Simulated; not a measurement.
The end point of a relaxation of HfO$_{2}$. Space group Pnma (No. 62). Method: PBE (plane waves to 420 eV, PAW, scalar-relativistic).

```cif
data_Hf4O8
_chemical_formula_sum 'Hf4 O8'
_space_group_name_H-M_alt 'Pnma'
_space_group_IT_number 62
_space_group_name_Hall '-P 2ac 2n'
_cell_length_a 10.35301
_cell_length_b 3.44861
_cell_length_c 3.83121
_cell_angle_alpha 90.000
_cell_angle_beta 90.000
_cell_angle_gamma 90.000
loop_
_atom_site_label
_atom_site_type_symbol
_atom_site_symmetry_multiplicity
_atom_site_Wyckoff_symbol
_atom_site_fract_x
_atom_site_fract_y
_atom_site_fract_z
_atom_site_occupancy
Hf1 Hf 4 c 0.11874 0.25000 0.24982 1
O1 O 4 c 0.21480 0.75000 0.41400 1
O2 O 4 c 0.02671 0.25000 0.76019 1
```

- Volume per atom = 11.40 Å³
- Shortest distances = Hf–O 2.09 Å; O–O 2.58 Å; Hf–Hf 3.45 Å
- k-mesh = 3×8×7

No spin polarisation in the result.

The run could not lose the symmetry of its start.

The first start was generated by placing the elements on the sites of a structure type. Materials Project lists a structure of HfO2 in the same space group, Pnma (No. 62); the sites were not compared with it, nor with measured phases. Known forms of HfO2 include space group No. 14, 29, 137, 225.
